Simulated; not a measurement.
A run. Input:

Input:
```yaml
crystal:
  lattice:
    - [3.2469442299, 0.0, 0.0]
    - [0.0, 3.2469442299, 0.0]
    - [0.0, 0.0, 3.2469442299]
  atoms:
    - { symbol: In, position: [0.5, 0.5, 0.5] }
    - { symbol: Pd, position: [0.0, 0.0, 0.0] }
kpoints:
  mp_grid: { grid: [9, 9, 9] }
  band_path:
    path:
      - [[0.0, 0.0, 0.0], [0.0, 0.5, 0.0], [0.5, 0.5, 0.0], [0.0, 0.0, 0.0], [0.5, 0.5, 0.5], [0.0, 0.5, 0.0]]  # Γ-X-M-Γ-R-X
      - [[0.5, 0.5, 0.5], [0.5, 0.5, 0.0]]  # R-M
    npoints: 12
basis: { xc_grid: 2 }
hamiltonian:
  xc: pbesol
  pseudopotentials: { paw: { folder: ./paw }, kind: paw_fr }
magnetization: { noncollinear: true, spin_orbit: true }
scf:
  n_extra_bands: 13
  convergence: { dr2_threshold: 0.0000000001 }
  occupations: { method: gaussian, width: 0.05 }
output: { eigenvalues: true }
```

Output (shortened):

```
Pseudopotential: In, paw, valence charge 13
Pseudopotential: Pd, paw, valence charge 18
Functional definition: PBEsol
non-collinear run that drives no moment, with spin-orbit …
Crystal: 2 atoms, lattice volume = 34.231 Å³
Basis set: ecut = 420 eV, 691 PW (Γ), exchange–correlation on 48×48×48 points (8 copies of the dense FFT grid, shifted against one another)
Bands: 44, of which v1, the nominal top of the filled ones, is band 31 counted from 1 (30 counted from 0)
Symmetry: 48 space group operations + 48 with time reversal
k-points: 35 of 729
Projection manifold: j_resolved (fully-relativistic pseudo-atomic orbitals)
SCF iter   1: F=—  HF=-12440.817244 eV  |F-HF|=—  |Δ(HF+E_count)|=         —  Δρ=2.07e-1  dr2=2.05e1  dr2_m=0.00e0 (ungated)  ethr=3.10e-3  |M|=0.00e0 ∫|m|=0.00e0 μB  |m|>n=0.0e0 m-floor=0.0e0 τ_xc=0.0e0  β_m=0.30  ⟨swp⟩=7.5  Hψ=3839  notcnv=0  defer=22
preconditioner: auto → none
SCF iter   2: F=—  HF=-12437.850434 eV  |F-HF|=—  |Δ(HF+E_count)|=    2.97e0  Δρ=8.94e-2  dr2=2.87e0  dr2_m=0.00e0 (ungated)  ethr=3.10e-3  |M|=0.00e0 ∫|m|=0.00e0 μB  |m|>n=0.0e0 m-floor=0.0e0 τ_xc=0.0e0  β_m=0.26  ⟨swp⟩=3.7  Hψ=1812  notcnv=0  defer=242
SCF iter   3: F=—  HF=-12437.163042 eV  |F-HF|=—  |Δ(HF+E_count)|=   6.87e-1  Δρ=2.55e-2  dr2=1.03e-1  dr2_m=0.00e0 (ungated)  ethr=3.10e-3  |M|=0.00e0 ∫|m|=0.00e0 μB  |m|>n=0.0e0 m-floor=0.0e0 τ_xc=0.0e0  β_m=0.54  ⟨swp⟩=2.3  Hψ=1209  notcnv=0  defer=254
SCF iter   4: F=—  HF=-12437.150361 eV  |F-HF|=—  |Δ(HF+E_count)|=   1.27e-2  Δρ=1.53e-2  dr2=1.28e-1  dr2_m=0.00e0 (ungated)  ethr=3.33e-4  |M|=0.00e0 ∫|m|=0.00e0 μB  |m|>n=0.0e0 m-floor=0.0e0 τ_xc=0.0e0  β_m=0.52  ⟨swp⟩=3.0  Hψ=1596  notcnv=0  defer=254
SCF iter   5: F=—  HF=-12437.125668 eV  |F-HF|=—  |Δ(HF+E_count)|=   2.47e-2  Δρ=4.33e-3  dr2=1.07e-2  dr2_m=0.00e0 (ungated)  ethr=3.33e-4  |M|=0.00e0 ∫|m|=0.00e0 μB  |m|>n=0.0e0 m-floor=0.0e0 τ_xc=0.0e0  β_m=0.57  ⟨swp⟩=2.1  Hψ=905  notcnv=0  defer=254
SCF iter   6: F=—  HF=-12437.123632 eV  |F-HF|=—  |Δ(HF+E_count)|=   2.04e-3  Δρ=1.56e-3  dr2=1.46e-3  dr2_m=0.00e0 (ungated)  ethr=3.44e-5  |M|=0.00e0 ∫|m|=0.00e0 μB  |m|>n=0.0e0 m-floor=0.0e0 τ_xc=0.0e0  β_m=0.74  ⟨swp⟩=1.2  Hψ=800  notcnv=0  defer=254
SCF iter   7: F=—  HF=-12437.123306 eV  |F-HF|=—  |Δ(HF+E_count)|=   3.26e-4  Δρ=1.01e-4  dr2=5.30e-6  dr2_m=0.00e0 (ungated)  ethr=4.70e-6  |M|=0.00e0 ∫|m|=0.00e0 μB  |m|>n=0.0e0 m-floor=0.0e0 τ_xc=0.0e0  β_m=0.87  ⟨swp⟩=2.0  Hψ=822  notcnv=0  defer=254
SCF iter   8: F=—  HF=-12437.123300 eV  |F-HF|=—  |Δ(HF+E_count)|=   5.95e-6  Δρ=2.15e-5  dr2=2.49e-7  dr2_m=0.00e0 (ungated)  ethr=1.71e-8  |M|=0.00e0 ∫|m|=0.00e0 μB  |m|>n=0.0e0 m-floor=0.0e0 τ_xc=0.0e0  β_m=0.94  ⟨swp⟩=2.3  Hψ=881  notcnv=0  defer=254
SCF iter  10: F=-12437.123302 eV  HF=-12437.123302 eV  |F-HF|=9.09e-11  |Δ(HF+E_count)|=  6.62e-10  Δρ=4.57e-7  dr2=9.78e-11  dr2_m=0.00e0 (ungated)  ethr=1.00e-12  |M|=0.00e0 ∫|m|=0.00e0 μB  |m|>n=0.0e0 m-floor=0.0e0 τ_xc=0.0e0  ⟨swp⟩=7.9  Hψ=3415  notcnv=0
the last iteration of the SCF fills more bands at one k-point than at another …
SCF 1 converged in 10 iterations: F = -12437.123302 eV  dr2 = 9.78e-11
NSCF: frozen V_eff on 74 k-points
SCF converged after 10 iterations
Magnetization: |M| = 0.0000 μB,  M = (+0.0000, +0.0000, +0.0000) μB
Absolute magnetization: 0.0000 μB (∫|m|)
  site 0: m = (+0.0000, +0.0000, +0.0000) μB, |m| = 0.0000 μB  (R = 1.16 Å)
  site 1: m = (+0.0000, +0.0000, +0.0000) μB, |m| = 0.0000 μB  (R = 1.16 Å)
Free energy (F): -12437.123302 eV
Harris-Foulkes:  -12437.123302 eV  (|F-HF|=9.09e-11)
Internal energy: -12437.123105 eV  (E = F + TS)
E sigma→0 (E₀):  -12437.123203 eV
Entropy (-TS):   -0.000197 eV (-0.099 meV/atom)
Fermi energy:    17.119041 eV
--- Per-component energies (eV) ---
  E_band       = -136.445892
  E_kinetic    = 671.438471
  E_local      = -2878.170564  (includes V_loc(G=0)·N_el)
  E_nonlocal   = 701.433529
  E_hartree    = 1170.957094
  E_xc         = -280.475525
  E_vxc        = -266.000126  (∫ρ·V_xc dr)
  E_paw        = -7888.947776  (= ΣΔE_a)
  E_vpaw       = -707.062272  (= ΣTr[D̂ρ^β])
  E_aug_tail   = 0.000365  (compensation charges beyond the density's cutoff)
  E_ewald      = -3933.901908
  E_core_change = 0.543209  (= ΣΔE_core)
  E_smearing   = -0.000197  (= −TS)
  E_closure    = 0.000000  (closes the sum)
  Σ components = -12437.123302   (vs F -12437.123302, Δ=0.00e0)
  [band-id]    e_kinetic+e_local+e_nonlocal+2·e_hartree+e_vxc+e_vpaw+e_augmentation_tail = -136.446408   (vs E_band -136.445892, Δ=-5.17e-4)
--- Band table (eV; the first three rows and the last of 35) ---
  k-point 0: bands = ["-67.4568", "-67.4568", "-36.3333", "-36.3333", "-31.8437", "-31.8437", "-31.8437", "-31.8437", "1.8273", "1.8273", "1.8273", "1.8273", "2.6893", "2.6893", "2.6893", "2.6893", "2.9118", "2.9118", "6.7607", "6.7607", "13.0968", "13.0968", …
  k-point 1: bands = ["-67.4566", "-67.4566", "-36.3342", "-36.3342", "-31.8468", "-31.8468", "-31.8434", "-31.8434", "1.8313", "1.8313", "1.8504", "1.8504", "2.6912", "2.6912", "2.6973", "2.6973", "2.9044", "2.9044", "6.9608", "6.9608", "13.0958", "13.0958", …
  k-point 2: bands = ["-67.4561", "-67.4561", "-36.3365", "-36.3365", "-31.8545", "-31.8545", "-31.8426", "-31.8426", "1.8413", "1.8413", "1.9006", "1.9006", "2.6940", "2.6940", "2.7258", "2.7258", "2.8881", "2.8881", "7.5576", "7.5576", "13.0927", "13.0927", …
  k-point 34: bands = ["-67.4518", "-67.4518", "-36.3550", "-36.3550", "-31.8757", "-31.8757", "-31.8757", "-31.8757", "1.9105", "1.9105", "1.9150", "1.9150", "2.6013", "2.6013", "2.9785", "2.9785", "2.9806", "2.9806", "11.8407", "11.8407", "12.0869", …
```

Cost: around 21 core-seconds (rough) on shared cores.

Space group Pm-3m (CsCl type). Symmetry was held in the PBEsol relaxation. No spin polarisation was allowed.

Potentials: the earlier of the program's two PAW sets. The files were generated under PBE; for other functionals the program regenerates the frozen cores, and for LDA and PBEsol the local potential too.

The program is a plane-wave DFT code.
